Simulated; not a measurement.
Relaxed-ion elastic tensor of Zn (diamond, Fd-3m) in GPa (Voigt order), DFT-PBEsol with PAW potentials; density 4.81 g/cm³, 22.58 Å³ per atom.

```
 24.2   41.5   41.5    0.0    0.0    0.0
 41.5   24.2   41.5    0.0    0.0    0.0
 41.5   41.5   24.2    0.0    0.0    0.0
  0.0    0.0    0.0  -15.8    0.0    0.0
  0.0    0.0    0.0    0.0  -15.8    0.0
  0.0    0.0    0.0    0.0    0.0  -15.8
```

### Question
Is the crystal mechanically stable?

### Answer
No: the smallest eigenvalue of C is -17.3 GPa.

The start of the workflow was typed in or built on a structure type; neither database checked (COD, Materials Project) lists it. It is not the phase usual at ambient conditions (space group No. 194). The PBEsol relaxation kept the symmetry of its start. At this level the phase is mechanically unstable. As this level gives no gap, shear constants depend on the k-mesh and smearing (Fermi–Dirac, 0.1 eV here).

Potentials: the earlier of the program's two PAW sets. The files were generated under PBE; for other functionals the program regenerates the frozen cores, and for LDA and PBEsol the local potential too.
